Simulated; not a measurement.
Relaxed-ion elastic tensor of SiW (CsCl type, Pm-3m) in GPa (Voigt order), DFT-PBEsol with PAW potentials; density 12.64 g/cm³, 13.92 Å³ per atom.

```
 292   225   225   0.0   0.0   0.0
 225   292   225   0.0   0.0   0.0
 225   225   292   0.0   0.0   0.0
 0.0   0.0   0.0  99.0   0.0   0.0
 0.0   0.0   0.0   0.0  99.0   0.0
 0.0   0.0   0.0   0.0   0.0  99.0
```

Question: Is the crystal mechanically stable?

Answer: Yes: the smallest eigenvalue of C is 66.8 GPa.

Question: Work out the Voigt, Reuss and Hill averages.

Answer: K_V = 247, K_R = 247, K_H = 247; G_V = 72.8, G_R = 55.5, G_H = 64.1 GPa.

Question: Give Young's modulus, Poisson's ratio, Pugh's ratio and the universal anisotropy index.

Answer: E = 9KG/(3K + G) = 177 GPa; ν = 0.38; K/G = 3.86 (ductile by the Pugh limit of 1.75); A_U = 5G_V/G_R + K_V/K_R − 6 = 1.56.

Question: Estimate the sound speeds and the Debye temperature.

Answer: v_l = √((K + 4G/3)/ρ) = 5130 m/s, v_t = √(G/ρ) = 2250 m/s, mean 2540 m/s; Θ = (h/k)(3n/4πV)^(1/3) v_m = 315 K.

Question: Give the Zener ratio and Young's modulus along [100], [110] and [111].

Answer: A = 2C44/(C11 − C12) = 2.96; 1/E = S11 − 2(S11 − S12 − S44/2)Γ with Γ = 0, 1/4, 1/3 gives 96.0, 183, 262 GPa.

The cell is a constructed one: a structure type filled with these elements; neither database checked (COD, Materials Project) lists it. Its standing as an ambient phase is unchecked. The cell was relaxed with PBEsol under the symmetry of its start; of distortions, only those at the zone centre were tested. No spin polarisation was allowed. As this level gives no gap, shear constants depend on the k-mesh and smearing (Fermi–Dirac, 0.1 eV here). On the denser mesh and wider smearing of the elastic run this cell carries a stress of 0.4 GPa. Spin–orbit coupling is left out wherever it is not named.

Potentials: the earlier of the program's two PAW sets. The files were generated under PBE; for other functionals the program regenerates the frozen cores, and for LDA and PBEsol the local potential too.
